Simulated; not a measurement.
LiF (CsCl type, space group No. 221) under volume change, DFT-PBEsol with PAW potentials, scaled uniformly.

| V (Å³/atom) | E − E(relaxed) (meV/atom) | P (GPa) | gap on the k-mesh (eV) |
|---|---|---|---|
| 7.309 | 17.5 | 8.44 | 8.60 |
| 7.550 | 7.4 | 5.16 | 8.29 |
| 7.791 | 1.7 | 2.36 | 8.00 |
| 8.032 | 0.0 | -0.02 | 7.74 |
| 8.273 | 1.7 | -2.06 | 7.49 |
| 8.514 | 6.1 | -3.80 | 7.26 |
| 8.755 | 12.9 | -5.28 | 7.05 |

**Question.** What does a third-order Birch–Murnaghan fit give for V₀, B₀ and B′?

**Answer.** V₀ = 8.03 Å³/atom, B₀ = 73.4 GPa, B′ = 4.3.

**Question.** How does the gap respond to pressure near equilibrium?

**Answer.** dE_g/d ln V ≈ -8.5 eV, so dE_g/dP = −(dE_g/d ln V)/B₀ ≈ 120 meV/GPa (for the gap sampled on this mesh).

Space group Pm-3m (CsCl type). The workflow started from a Materials Project entry (that database holds measured and hypothetical structures alike); the Crystallography Open Database copy checked does not list it. It is not the phase usual at ambient conditions (space group No. 225). The PBEsol relaxation kept the symmetry of its start. At this level the phase is mechanically unstable.

Potentials: the later of the program's two PAW sets.
